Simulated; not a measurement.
A run. Input:

Input:
```yaml
crystal:
  lattice:
    - [3.92055, 0.0, 0.0]
    - [0.0, 3.92055, 0.0]
    - [0.0, 0.0, 5.5445]
  atoms:
    - { symbol: Si, position: [0.75, 0.0, 0.877559] }
    - { symbol: Si, position: [0.25, 0.0, 0.122441] }
    - { symbol: Ge, position: [0.25, 0.5, 0.372441] }
    - { symbol: Ge, position: [0.75, 0.5, 0.627559] }
kpoints:
  mp_grid: { grid: [6, 6, 5] }
hamiltonian:
  xc: r2scan
  pseudopotentials: { kind: paw }
scf:
  occupations: { method: gaussian, width: 0.05 }
relax:
  f_tol: 0.02
  max_steps: 150
  cell: {}
output: { eigenvalues: true }
```

Output (shortened):

```
Pseudopotential: Si, paw, valence charge 4
Pseudopotential: Ge, paw, valence charge 14
Functional definition: r2SCAN
Crystal: 4 atoms, lattice volume = 85.223 Å³
Basis set: ecut = 500 eV, 2173 PW (Γ), exchange–correlation on 120×120×180 points (64 copies of the dense FFT grid, shifted against one another)
Bands: 22, of which v1, the nominal top of the filled ones, is band 18 counted from 1 (17 counted from 0)
Symmetry: 8 space group operations
Space group: Pmma (ITA 51), of the structure as read, at distance tolerance 4.4e-5 Å
k-points: 48 of 180
SCF iter   1: F=—  HF=-9883.861067 eV  |F-HF|=—  |Δ(HF+E_count)|=         —  Δρ=5.56e-3  dr2=2.51e-2  dr2_τ=1.60e-2  ethr=1.77e-3  ⟨swp⟩=6.2  Hψ=5162  notcnv=0
preconditioner: auto → Resta (q_TF=auto, 2.363 Å⁻¹)
SCF iter   2: F=—  HF=-9883.881226 eV  |F-HF|=—  |Δ(HF+E_count)|=   2.02e-2  Δρ=1.96e-3  dr2=2.97e-3  dr2_τ=4.19e-5  ethr=6.96e-5  ⟨swp⟩=2.1  Hψ=2500  notcnv=0
SCF iter   3: F=—  HF=-9883.880672 eV  |F-HF|=—  |Δ(HF+E_count)|=   5.54e-4  Δρ=1.28e-3  dr2=1.02e-3  dr2_τ=9.02e-6  ethr=8.25e-6  ⟨swp⟩=2.0  Hψ=1543  notcnv=0
SCF iter   4: F=—  HF=-9883.880530 eV  |F-HF|=—  |Δ(HF+E_count)|=   1.42e-4  Δρ=1.73e-4  dr2=1.80e-5  dr2_τ=1.56e-7  ethr=2.82e-6  ⟨swp⟩=2.0  Hψ=1302  notcnv=0
SCF iter   5: F=—  HF=-9883.880530 eV  |F-HF|=—  |Δ(HF+E_count)|=   2.23e-7  Δρ=3.27e-5  dr2=9.51e-7  dr2_τ=6.40e-9  ethr=5.00e-8  ⟨swp⟩=2.0  Hψ=1884  notcnv=0
SCF iter   6: F=-9883.880530 eV  HF=-9883.880530 eV  |F-HF|=2.72e-9  |Δ(HF+E_count)|=   5.01e-8  Δρ=5.27e-6  dr2=3.27e-8  dr2_τ=3.99e-10  ethr=2.78e-10  ⟨swp⟩=6.9  Hψ=5093  notcnv=0
SCF 1 converged in 6 iterations: F = -9883.880530 eV  dr2 = 3.27e-8
relax step   1: F+E_penalty+E_count = -9883.88053012 eV  Δ(F+E_penalty+E_count) = +0.000e0 eV  max|allowed force component| = 2.824e-1 eV/Å  Δτ_max = 0.0000 Å  P = +0.220 GPa  Ω = 85.223 Å³  (6 SCF iters, dr2 threshold 1.00e-7 eV, accepted)
Crystal: 4 atoms, lattice volume = 85.454 Å³
Basis set: ecut = 500 eV, 2165 PW (Γ), exchange–correlation on 120×120×180 points (64 copies of the dense FFT grid, shifted against one another)
iter 1 solved again at ethr=2.56e-6 eV; its pass at ethr=3.10e-3 eV (dr2=9.23e-4 eV) is discarded
SCF iter   1: F=—  HF=-9883.882721 eV  |F-HF|=—  |Δ(HF+E_count)|=         —  Δρ=1.69e-3  dr2=9.39e-4  dr2_τ=3.23e-3  ethr=2.56e-6  ⟨swp⟩=2.1  Hψ=6136  notcnv=0
preconditioner: auto → Resta (q_TF=auto, 2.362 Å⁻¹)
SCF iter   2: F=—  HF=-9883.888129 eV  |F-HF|=—  |Δ(HF+E_count)|=   5.41e-3  Δρ=1.03e-3  dr2=4.00e-4  dr2_τ=2.34e-6  ethr=2.56e-6  ⟨swp⟩=2.0  Hψ=1440  notcnv=0
SCF iter   3: F=—  HF=-9883.888259 eV  |F-HF|=—  |Δ(HF+E_count)|=   1.30e-4  Δρ=1.25e-4  dr2=1.31e-5  dr2_τ=5.15e-7  ethr=1.11e-6  ⟨swp⟩=2.4  Hψ=1350  notcnv=0
SCF iter   4: F=—  HF=-9883.888262 eV  |F-HF|=—  |Δ(HF+E_count)|=   3.13e-6  Δρ=6.53e-5  dr2=2.49e-6  dr2_τ=2.48e-8  ethr=3.65e-8  ⟨swp⟩=2.2  Hψ=1848  notcnv=0
SCF iter   5: F=—  HF=-9883.888262 eV  |F-HF|=—  |Δ(HF+E_count)|=   4.96e-7  Δρ=2.85e-5  dr2=5.42e-7  dr2_τ=5.97e-9  ethr=6.92e-9  ⟨swp⟩=2.0  Hψ=1900  notcnv=0
SCF iter   6: F=-9883.888262 eV  HF=-9883.888262 eV  |F-HF|=9.03e-9  |Δ(HF+E_count)|=   3.08e-9  Δρ=4.42e-6  dr2=1.54e-8  dr2_τ=2.63e-10  ethr=1.11e-9  ⟨swp⟩=5.1  Hψ=4689  notcnv=0
SCF 2 converged in 6 iterations: F = -9883.888262 eV  dr2 = 1.54e-8
relax step   2: F+E_penalty+E_count = -9883.88826245 eV  Δ(F+E_penalty+E_count) = -7.732e-3 eV  max|allowed force component| = 4.812e-2 eV/Å  Δτ_max = 0.0198 Å  P = -0.029 GPa  Ω = 85.454 Å³  energy of the carried Pulay correction = -4.360e-5 eV  (6 SCF …
Crystal: 4 atoms, lattice volume = 85.429 Å³
iter 1 solved again at ethr=5.38e-8 eV; its pass at ethr=3.10e-3 eV (dr2=1.94e-5 eV) is discarded
SCF iter   1: F=—  HF=-9883.888386 eV  |F-HF|=—  |Δ(HF+E_count)|=         —  Δρ=2.40e-4  dr2=1.98e-5  dr2_τ=6.36e-5  ethr=5.38e-8  ⟨swp⟩=2.7  Hψ=6000  notcnv=0
preconditioner: auto → Resta (q_TF=auto, 2.362 Å⁻¹)
SCF iter   2: F=—  HF=-9883.888495 eV  |F-HF|=—  |Δ(HF+E_count)|=   1.09e-4  Δρ=1.48e-4  dr2=8.46e-6  dr2_τ=4.65e-8  ethr=5.38e-8  ⟨swp⟩=2.0  Hψ=1440  notcnv=0
SCF iter   3: F=—  HF=-9883.888498 eV  |F-HF|=—  |Δ(HF+E_count)|=   3.45e-6  Δρ=1.78e-5  dr2=2.55e-7  dr2_τ=1.19e-8  ethr=2.35e-8  ⟨swp⟩=2.0  Hψ=1362  notcnv=0
SCF iter   4: F=-9883.888498 eV  HF=-9883.888498 eV  |F-HF|=3.57e-9  |Δ(HF+E_count)|=   5.53e-8  Δρ=9.49e-6  dr2=5.37e-8  dr2_τ=5.03e-10  ethr=4.02e-10  ⟨swp⟩=4.9  Hψ=4069  notcnv=0
SCF 3 converged in 4 iterations: F = -9883.888498 eV  dr2 = 5.37e-8
relax step   3: F+E_penalty+E_count = -9883.88849847 eV  Δ(F+E_penalty+E_count) = -2.360e-4 eV  max|allowed force component| = 3.178e-3 eV/Å  Δτ_max = 0.0027 Å  P = -0.004 GPa  Ω = 85.429 Å³  energy of the carried Pulay correction = -3.888e-5 eV  (4 SCF …
Crystal: 4 atoms, lattice volume = 85.429 Å³
iter 1 solved again at ethr=2.47e-7 eV; its pass at ethr=3.10e-3 eV (dr2=8.90e-5 eV) is discarded
SCF iter   1: F=—  HF=-9883.888514 eV  |F-HF|=—  |Δ(HF+E_count)|=         —  Δρ=4.03e-5  dr2=7.68e-8  dr2_τ=3.37e-9  ethr=2.47e-7  ⟨swp⟩=3.0  Hψ=7784  notcnv=0
preconditioner: auto → Resta (q_TF=auto, 2.362 Å⁻¹)
SCF iter   2: F=—  HF=-9883.888526 eV  |F-HF|=—  |Δ(HF+E_count)|=   1.26e-5  Δρ=2.05e-5  dr2=2.53e-8  dr2_τ=5.92e-8  ethr=2.13e-10  ⟨swp⟩=2.5  Hψ=2086  notcnv=0
SCF iter   3: F=—  HF=-9883.888529 eV  |F-HF|=—  |Δ(HF+E_count)|=   2.87e-6  Δρ=5.98e-6  dr2=4.06e-9  dr2_τ=4.73e-9  ethr=7.04e-11  ⟨swp⟩=2.0  Hψ=1918  notcnv=0
SCF iter   4: F=—  HF=-9883.888529 eV  |F-HF|=—  |Δ(HF+E_count)|=   2.41e-7  Δρ=1.32e-6  dr2=2.54e-10  dr2_τ=2.20e-10  ethr=1.13e-11  ⟨swp⟩=3.0  Hψ=1918  notcnv=0
SCF iter   5: F=-9883.888529 eV  HF=-9883.888529 eV  |F-HF|=4.73e-11  |Δ(HF+E_count)|=   1.09e-8  Δρ=1.51e-7  dr2=2.11e-11  dr2_τ=1.37e-12  ethr=1.00e-12  ⟨swp⟩=5.2  Hψ=4253  notcnv=0
SCF 4 converged in 5 iterations: F = -9883.888529 eV  dr2 = 2.11e-11
relax step   4: F+E_penalty+E_count = -9883.88852948 eV  Δ(F+E_penalty+E_count) = -3.101e-5 eV  max|allowed force component| = 3.122e-3 eV/Å  Δτ_max = 0.0000 Å  P = -0.003 GPa  Ω = 85.429 Å³  stress off target by 2.27e-2 GPa  SCF on the basis re-selected at …
basis re-selected at this cell: Δ(F+E_penalty+E_count) = -3.101e-5 eV, ΔP = +0.000 GPa vs the last step
the relaxation is at rest under the 8 symmetry operations that the run kept from its start: a minimum is not shown …
SCF converged after 5 iterations
Stability not checked: this state was not tested for a lower state beside it, because too few of the mixer's solves of this state at the end of the SCF gave a …
Free energy (F): -9883.888529 eV
Harris-Foulkes:  -9883.888529 eV  (|F-HF|=4.73e-11)
Internal energy: -9883.888529 eV  (E = F + TS)
E sigma→0 (E₀):  -9883.888529 eV
Fermi energy:    7.657354 eV
--- Per-component energies (eV) ---
  E_band       = -324.989831
  E_kinetic    = 302.975054
  E_local      = -5652.586296  (includes V_loc(G=0)·N_el)
  E_nonlocal   = 890.382914
  E_hartree    = 2507.778557
  E_xc         = -241.317895
  E_vxc        = -235.442388  (∫ρ·V_xc dr)
  E_paw        = -5107.758075  (= ΣΔE_a)
  E_vpaw       = -657.385143  (= ΣTr[D̂ρ^β])
  E_aug_tail   = 0.000046  (compensation charges beyond the density's cutoff)
  E_vtau       = 11.508949  (kinetic-family band-sum trace: ∫τ·v_τ [+ j·A + Jᵃ·Aᵃ] dr)
  E_ewald      = -2581.038437
  E_core_change = -2.324397  (= ΣΔE_core)
  E_smearing   =  0.000000  (= −TS)
  E_closure    =  0.000000  (closes the sum)
  Σ components = -9883.888529   (vs F -9883.888529, Δ=0.00e0)
  [band-id]    e_kinetic+e_local+e_nonlocal+2·e_hartree+e_vxc+e_vpaw+e_augmentation_tail+e_vtau = -324.989749   (vs E_band -324.989831, Δ=8.12e-5)
--- Forces (eV/Å), atoms counted from 1 ---
  atom   1  Si     0.00000000     0.00000000     0.00002199
  atom   2  Si     0.00000000     0.00000000    -0.00002199
  atom   3  Ge     0.00000000     0.00000000     0.00312174
  atom   4  Ge     0.00000000     0.00000000    -0.00312174
  max |Σ_I F_I| component: 4.34e-19 eV/Å
--- Stress (GPa, compression-positive) ---
       -0.005213       0.000000       0.000000
        0.000000       0.017452       0.000000
        0.000000       0.000000      -0.022714
  P = ⅓ Tr σ = -0.0035 GPa (-0.035 kbar)
--- Band table (eV; the first three rows and the last of 48) ---
  k-point 0: bands = ["-17.8257", "-17.7364", "-17.7212", "-17.6861", "-17.6760", "-17.6235", "-17.5769", "-17.5656", "-17.5580", "-17.4943", "-5.6197", "-1.4033", "-1.3172", "4.1527", "4.1629", "7.2492", "7.2956", "7.3571", "8.1501", "8.3515", "9.4914", "10.0250"]
  k-point 1: bands = ["-17.8255", "-17.7363", "-17.7213", "-17.6860", "-17.6758", "-17.6237", "-17.5770", "-17.5656", "-17.5578", "-17.4944", "-5.4454", "-2.8214", "0.3235", "4.3206", "4.3368", "6.0395", "6.6635", "6.7216", "8.0158", "8.8549", "9.7967", "10.6394"]
  k-point 2: bands = ["-17.8252", "-17.7363", "-17.7215", "-17.6860", "-17.6755", "-17.6241", "-17.5771", "-17.5657", "-17.5574", "-17.4948", "-4.9441", "-3.9792", "2.1233", "4.1858", "4.7861", "4.8487", "5.6652", "5.7652", "8.1946", "8.9441", "10.1085", "11.2359"]
  k-point 47: bands = ["-17.7848", "-17.7848", "-17.6970", "-17.6970", "-17.6255", "-17.6255", "-17.5874", "-17.5874", "-17.5290", "-17.5290", "-1.6147", "-1.6147", "-0.8985", "-0.8985", "3.3206", "3.3206", "3.3818", "3.3818", "10.9147", "10.9147", "11.2565", "11.2565"]
--- Relaxed structure (3 steps of the walk, 3 accepted, 1 SCFs on fresh bases) ---
  F+E_penalty+E_count = -9883.88852948 eV   max|allowed force component| = 3.122e-3 eV/Å   (the final SCF, on the basis selected at the relaxed cell)
  cell:  # Å, volume = 85.4292 Å³
    - [3.925179230287454, 0.0, 0.0]
    - [0.0, 3.9297272489534008, 0.0]
    - [0.0, 0.0, 5.538401824636473]
  atoms:
    - { symbol: Si, position: [0.7499999999999999, 0.0, 0.8800063637732475] }
    - { symbol: Si, position: [0.24999999999999997, 0.0, 0.11999363622675241] }
    - { symbol: Ge, position: [0.24999999999999997, 0.49999999999999994, 0.3693677394011903] }
    - { symbol: Ge, position: [0.7499999999999999, 0.49999999999999994, 0.6306322605988096] }
```

Cost: very roughly 70 core-seconds on shared cores.

The start of the workflow was typed in or built on a structure type; neither database checked (COD, Materials Project) lists it. Whether it is the stable phase at ambient conditions was not checked. The cell was relaxed with r²SCAN under the symmetry of its start; whether a distortion lowers the energy is not shown. Scalar-relativistic: spin–orbit coupling is off unless named, which matters more the heavier the elements.

Potentials: the later of the program's two PAW sets.

The program is a plane-wave DFT code.
